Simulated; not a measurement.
What does the program print for the nuclei with this input?

The cell is a measured structure from the Crystallography Open Database (COD), its atoms then relaxed with PBE in this cell.

```yaml
crystal:
  lattice:
    - [9.0589, 0.0, 0.0]
    - [0.0, 5.6406, 0.0]
    - [-0.0403007454, 0.0, 9.4633141874]
  atoms:
    - { symbol: Cs, position: [0.1761544333, 0.8856535887, 0.0164939771] }
    - { symbol: Cs, position: [0.8238455667, 0.3856535887, 0.9835060229] }
    - { symbol: Cs, position: [0.3265214167, 0.9273284232, 0.5167154652] }
    - { symbol: Cs, position: [0.6734785833, 0.4273284232, 0.4832845348] }
    - { symbol: Cd, position: [0.0751044505, 0.4391964596, 0.3413083659] }
    - { symbol: Cd, position: [0.9248955495, 0.9391964596, 0.6586916341] }
    - { symbol: Cd, position: [0.5966608714, 0.8762653378, 0.1628581086] }
    - { symbol: Cd, position: [0.4033391286, 0.3762653378, 0.8371418914] }
    - { symbol: P, position: [0.6015751162, 0.8758432917, 0.81092963] }
    - { symbol: P, position: [0.3984248838, 0.3758432917, 0.18907037] }
    - { symbol: P, position: [0.9162303321, 0.9047979067, 0.3066851202] }
    - { symbol: P, position: [0.0837696679, 0.4047979067, 0.6933148798] }
    - { symbol: O, position: [0.9360230718, 0.685288254, 0.2088166297] }
    - { symbol: O, position: [0.0639769282, 0.185288254, 0.7911833703] }
    - { symbol: O, position: [0.4176481737, 0.1080629809, 0.2264853789] }
    - { symbol: O, position: [0.5823518263, 0.6080629809, 0.7735146211] }
    - { symbol: O, position: [0.6891286851, 0.9026574133, 0.9520677398] }
    - { symbol: O, position: [0.3108713149, 0.4026574133, 0.0479322602] }
    - { symbol: O, position: [0.4465952282, -0.0064558485, 0.8214927078] }
    - { symbol: O, position: [0.5534047718, 0.4935441515, 0.1785072922] }
    - { symbol: O, position: [0.9835347718, 0.1257495614, 0.2339869903] }
    - { symbol: O, position: [0.0164652282, 0.6257495614, 0.7660130097] }
    - { symbol: O, position: [1.0014434941, 0.8424523436, 0.4463849164] }
    - { symbol: O, position: [-0.0014434941, 0.3424523436, 0.5536150836] }
    - { symbol: O, position: [0.7494276758, 0.9450824177, 0.3395588454] }
    - { symbol: O, position: [0.2505723242, 0.4450824177, 0.6604411546] }
    - { symbol: O, position: [0.6896543279, 0.99782787, 0.6897980635] }
    - { symbol: O, position: [0.3103456721, 0.49782787, 0.3102019365] }
kpoints:
  mp_grid: { grid: [3, 4, 3] }
scf:
  occupations: { method: fermi_dirac, width: 0.02 }
hamiltonian:
  xc: r2scan
  pseudopotentials: { kind: paw }
output:
  forces: true
  stress: true
  populations: true
  efg:
    quadrupole_moments_barn: { Cs: -0.00343, O: -0.02558 }
    contact_densities: true
```

```sh
dft run input.yaml --threads 1 --pin off --max-ram 3072MiB --backend cpu --events-out ev --progress --plain --runs-dir out
```

Of the output, the block on the nuclei alone is shown; the set-up, the SCF iterations, energies, forces and stress are cut. One atom of each set with nearly equal values is shown.

```
--- PAW observables at the nuclei: V_zz in 10²¹ V/m², potentials from the cell's mean, atoms counted from 1 ---
  atom   1  Cs V_zz =    +4.626794   η = 0.7879   by run symmetry: allowed   C_q = -0.3837 MHz
            electrostatic potential = -9375.326963 V   contact ρ = 1899491.229186 e/Å³
  atom   3  Cs V_zz =    +8.941136   η = 0.7089   by run symmetry: allowed   C_q = -0.7416 MHz
            electrostatic potential = -9374.551956 V   contact ρ = 1899489.903105 e/Å³
  atom   5  Cd V_zz =    +4.084295   η = 0.8982   by run symmetry: allowed
            electrostatic potential = -7704.331535 V   contact ρ = 1035167.289708 e/Å³
  atom   7  Cd V_zz =    -5.974751   η = 0.8094   by run symmetry: allowed
            electrostatic potential = -7704.106809 V   contact ρ = 1035171.729704 e/Å³
  atom   9  P  V_zz =    -0.156002   η = 0.2351   by run symmetry: allowed
            electrostatic potential = -1490.256746 V   contact ρ = 15982.722907 e/Å³
  atom  11  P  V_zz =    +1.039057   η = 0.6220   by run symmetry: allowed
            electrostatic potential = -1490.456995 V   contact ρ = 15982.912141 e/Å³
  atom  13  O  V_zz =    +8.098334   η = 0.5133   by run symmetry: allowed   C_q = -5.0090 MHz
            electrostatic potential = -622.788647 V   contact ρ = 2152.167230 e/Å³
  atom  15  O  V_zz =    +9.614434   η = 0.4185   by run symmetry: allowed   C_q = -5.9467 MHz
            electrostatic potential = -622.419454 V   contact ρ = 2151.531254 e/Å³
  atom  17  O  V_zz =    +9.484847   η = 0.4792   by run symmetry: allowed   C_q = -5.8666 MHz
            electrostatic potential = -622.462872 V   contact ρ = 2151.678240 e/Å³
  atom  19  O  V_zz =    +9.108358   η = 0.4477   by run symmetry: allowed   C_q = -5.6337 MHz
            electrostatic potential = -622.449805 V   contact ρ = 2151.736034 e/Å³
  atom  21  O  V_zz =    +9.263716   η = 0.3934   by run symmetry: allowed   C_q = -5.7298 MHz
            electrostatic potential = -622.683766 V   contact ρ = 2151.631887 e/Å³
  atom  23  O  V_zz =    +8.641203   η = 0.6206   by run symmetry: allowed   C_q = -5.3448 MHz
            electrostatic potential = -622.476756 V   contact ρ = 2151.773750 e/Å³
  atom  25  O  V_zz =    +8.731197   η = 0.6236   by run symmetry: allowed   C_q = -5.4004 MHz
            electrostatic potential = -622.512895 V   contact ρ = 2151.930030 e/Å³
  atom  27  O  V_zz =    +9.116899   η = 0.5087   by run symmetry: allowed   C_q = -5.6390 MHz
            electrostatic potential = -622.422740 V   contact ρ = 2151.701274 e/Å³
```

The run took 7.3 min of wall time (7.3 min of CPU time) and 2 GiB at its peak, on 1 thread of Arm Neoverse V1 (aarch64; 8 cores open to the job, memory cap 3.0 GiB, no GPU), a shared host with a load of 0.7 a core.

The largest force is 0.6 eV/Å, so the atoms aren't at the calculated equilibrium and relaxing them would move these values. Without spin–orbit coupling (the program notes it for Cd and Cs) the gradients can shift by some per cent, and by up to a factor of two, as the program warns.
